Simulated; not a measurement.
TiPbO$_{3}$:
```cif
data_O3PbTi
_chemical_formula_sum 'Ti1 Pb1 O3'
_space_group_name_H-M_alt 'P4mm'
_space_group_IT_number 99
_space_group_name_Hall 'P 4 -2'
_cell_length_a 3.80753
_cell_length_b 3.80753
_cell_length_c 4.68930
_cell_angle_alpha 90.000
_cell_angle_beta 90.000
_cell_angle_gamma 90.000
loop_
_atom_site_label
_atom_site_type_symbol
_atom_site_symmetry_multiplicity
_atom_site_Wyckoff_symbol
_atom_site_fract_x
_atom_site_fract_y
_atom_site_fract_z
_atom_site_occupancy
Ti1 Ti 1 b 0.50000 0.50000 0.59782 1
Pb1 Pb 1 a 0.00000 0.00000 0.15631 1
O1 O 2 c 0.00000 0.50000 0.48626 1
O2 O 1 b 0.50000 0.50000 0.96354 1
```

Relaxed at zero pressure with HSE06 in a plane-wave PAW code.

### Question
The volume is lowered by 3 % and shape and atoms relax at that volume. What pressure results, and how do the axes share the change?

### Answer
1.4 GPa; a 0.2 %, b 0.2 %, c -3.3 %; the energy rises by 2 meV/atom.

### Question
The gap sampled on the k-mesh is 3.22 eV before. And after?

### Answer
3.12 eV.

### Question
Give the new structure.

### Answer

Space group P4mm (No. 99); a = 3.814 Å, b = 3.814 Å, c = 4.534 Å, α = 90.00°, β = 90.00°, γ = 90.00°

```
atom  site  symmetry       x       y       z
----  ----  --------  ------  ------  ------
Ti      1b       4mm  0.5000  0.5000  0.5944
Pb      1a       4mm  0.0000  0.0000  0.1453
O       2c      2mm.  0.0000  0.5000  0.4881
O       1b       4mm  0.5000  0.5000  0.9742
```

The phase is kept; no other phase was compared at this pressure.

Before the compression, the axis ratio c/a = 1.23 departs by over 6 % from that of the usual cell of this phase: another minimum, or an error of the functional. The HSE06 relaxation kept the symmetry of its start; whether a distortion lowers the energy is not shown. The run is not spin-polarised. Spin–orbit coupling is left out wherever it is not named.

Potentials: the earlier of the program's two PAW sets. The files were generated under PBE; for other functionals the program regenerates the frozen cores, and for LDA and PBEsol the local potential too.
